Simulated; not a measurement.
A scan (energy against volume; even scaling of the relaxed cell, symmetry kept) gave these values. Level of theory: PBE (plane waves to 420 eV, PAW, scalar-relativistic).

* **Bulk modulus B₀ (third-order Birch-Murnaghan fit)**: 202 GPa
* **Pressure derivative B₀′ (fit)**: 3.5
* **Equilibrium volume of the fit**: 6.76 Å³/atom

Q: Of these crystals, all scanned alike, which one is it?
A) Be₂C (antifluorite type, space group Fm-3m)
B) Si (space group Ia-3)
C) MgO (rock salt)

A: A, Be₂C (antifluorite type, space group Fm-3m). The others have, for the bulk modulus: Si 84.0 GPa, MgO 149 GPa

All were relaxed with their symmetry unable to fall. The relaxation of MgO began in P3_121 and ended in this group. This is one of several known forms of Si; the measured ambient cells at hand have space group No. 227.

(Under strain, the slope of the energy per volume gives the stress and its curvature an elastic modulus.)
